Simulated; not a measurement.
ZrSiO4:
```yaml
crystal:
  lattice:
    - [-3.31180, 3.31180, 2.99435]
    - [3.31180, -3.31180, 2.99435]
    - [3.31180, 3.31180, -2.99435]
  atoms:
    - { symbol: Zr, position: [0.75000, 0.25000, 0.50000] }
    - { symbol: Zr, position: [0.00000, 0.00000, 0.00000] }
    - { symbol: Si, position: [0.25000, 0.75000, 0.50000] }
    - { symbol: Si, position: [0.50000, 0.50000, 0.00000] }
    - { symbol: O, position: [0.13687, 0.32090, 0.81597] }
    - { symbol: O, position: [0.07090, 0.75493, 0.68403] }
    - { symbol: O, position: [0.50493, 0.32090, 0.18403] }
    - { symbol: O, position: [0.07090, 0.38687, 0.31597] }
    - { symbol: O, position: [0.61313, 0.92910, 0.68403] }
    - { symbol: O, position: [0.67910, 0.86313, 0.18403] }
    - { symbol: O, position: [0.24507, 0.92910, 0.31597] }
    - { symbol: O, position: [0.67910, 0.49507, 0.81597] }
```

Relaxed with r²SCAN. Special points in fractions of this cell's reciprocal vectors: Γ (0.000, 0.000, 0.000); X (0.000, 0.000, 0.500); M (-0.500, 0.500, 0.500); Z (0.454, 0.454, -0.454); Z0 (-0.454, 0.546, 0.454); P (0.250, 0.250, 0.250); N (0.000, 0.500, 0.000).

### Question
List the band energies nearest the valence-band maximum at these points for plane-wave PAW r²SCAN.

### Answer
In eV from the valence-band maximum; about four levels below and three above (degenerate sets whole), none deeper than 8.9 eV; points with the same levels are listed once.

| k | below | above |
|---|---|---|
| Γ | -0.58 -0.56 -0.56 0.00 | 5.46 5.82 5.93 5.93 |
| X | -0.94 -0.94 -0.62 -0.62 | 5.29 5.29 6.28 6.28 |
| M | -1.13 -1.13 -0.78 -0.78 | 5.96 5.96 6.35 6.35 |
| Z | -1.05 -1.05 -0.74 -0.74 | 5.87 6.04 6.33 6.33 |
| P | -1.10 -1.10 -0.50 -0.50 | 5.27 5.27 6.48 6.48 |
| N | -0.95 -0.85 -0.26 -0.17 | 5.42 5.63 6.33 |

Space group I4_1/amd. The cell was relaxed with r²SCAN under the symmetry of its start; of distortions, only those at the zone centre were tested. No spin polarisation was allowed. Spin–orbit coupling is left out wherever it is not named.

Potentials: the later of the program's two PAW sets.
